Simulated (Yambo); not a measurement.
A free-standing MoTe₂ monolayer (symmetry P-6m2, slab cell 16.6 Å high), G0W0@PBE in Yambo with this input:

```
rim_cut
gw0
dyson
el_el_corr
HF_and_locXC
ppa
em1d
rim_w
RandQpts= 1000000
RandGvec= 2 Ry
CUTGeo= "slab z"
EXXRLvcs= 106.6 Ry
VXCRLvcs= 426.4 Ry
Chimod= "HARTREE"
% BndsRnXp
 10 | 138 |
%
NGsBlkXp= 8 Ry
% LongDrXp
 1.0 | 1.0 | 0.0 |
%
RandGvecW= 1000 mRy
PPAPntXp= 27.2114 eV
% GbndRnge
 1 | 138 |
%
GTermKind= "BG"
DysSolver= "n"
ExtendOut
```

On a 6×6×1 mesh, with wavefunctions cut at 107 Ry, the gap (K → K) is 1.809 eV and the valence edge shifts by -0.004 eV.

Problem. What happens with this change: no terminator?

Solution. The gap rises by 0.046 eV, to 1.855 eV; the shift of the valence edge becomes 0.299 eV. Neither run is shown to be the converged limit.

Spin-orbit coupling is not included.

Geometry relaxed with PBEsol; primitive cell a = 3.492 Å, b = 3.492 Å, c = 16.600 Å, α = 90.00°, β = 90.00°, γ = 120.00°.

A shift is the quasiparticle energy of the state minus its PBE energy.

The potentials are those of PseudoDojo's stringent table.
